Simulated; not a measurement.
## AcTl3 (AuCu3-type structure): a workflow

The computed numbers are results of PBEsol, scalar-relativistic (no spin polarisation) in a plane-wave PAW code at 600 eV, 6×6×6 k-mesh, Gaussian smearing of 0.05 eV. The datasets are the program's generated set soft_2.

The cell came from substitution into a structure type; no database entry of this phase was matched, which doesn't show that none exists.

The first cell:

```cif
data_structure
_symmetry_space_group_name_H-M 'P 1'
_symmetry_Int_Tables_number 1
_cell_length_a 5.1043
_cell_length_b 5.1043
_cell_length_c 5.1043
_cell_angle_alpha 90.000
_cell_angle_beta 90.000
_cell_angle_gamma 90.000
_cell_volume 132.99
loop_
_atom_site_label
_atom_site_type_symbol
_atom_site_fract_x
_atom_site_fract_y
_atom_site_fract_z
_atom_site_occupancy
Ac1 Ac 0.00000 0.00000 0.00000 1
Tl1 Tl 0.00000 0.50000 0.50000 1
Tl2 Tl 0.50000 0.50000 0.00000 1
Tl3 Tl 0.50000 0.00000 0.50000 1
```

The first steps of the search for zero pressure:

| run | level | k-mesh | kind | V (Å³/atom) | P (GPa) | gap on the mesh (eV) |
| --- | --- | --- | --- | --- | --- | --- |
| 1 | PBEsol | 6×6×6 | fixed cell | 33.25 | -4.3 | metal |
| 2 | PBEsol | 6×6×6 | fixed cell | 32.30 | -3.5 | metal |

Task: At which volume does PBEsol reach zero pressure?

Result: About 29.6 Å³/atom, about 11 % under the start.

The steps that followed:

| run | level | k-mesh | kind | V (Å³/atom) | P (GPa) | E − E(final) (meV/atom) | gap on the mesh (eV) |
| --- | --- | --- | --- | --- | --- | --- | --- |
| 3 | PBEsol | 6×6×6 | fixed cell | 30.68 | -1.6 | 5.5 | metal |
| 4 | PBEsol | 6×6×6 | fixed cell | 29.59 | 0.1 | 0.0 | metal |

Cell and atoms are those of this level's equilibrium.

The final structure (symmetry read at 0.01 Å). It takes space group Pm-3m (No. 221, cubic). The conventional cell has a = 4.910 Å, b = 4.910 Å, c = 4.910 Å, α = 90.00°, β = 90.00°, γ = 90.00°. Ac (site symmetry m-3m) is surrounded by 12 Tl at 3.47 Å. Tl (site symmetry 4/mmm) is surrounded by 4 Ac at 3.47 Å and 8 Tl at 3.47 Å. (Neighbours are counted to 15 % beyond the shortest distance.)

```csv
atom,site,symmetry,x,y,z
Ac,1a,m-3m,0.0000,0.0000,0.0000
Tl,3c,4/mm.m,0.0000,0.5000,0.5000
```

- At the final geometry the gap, band path included, is zero (metallic).
- The equation of state gives B0 = 50 GPa and B0′ = 5.1.
- Against the elements' standard states, run alike and uncorrected, the formation energy is -0.37 eV/atom.
- The runs in the table took roughly 0.7 core-minutes.

Spin–orbit coupling, which matters for such heavy elements, is left out.
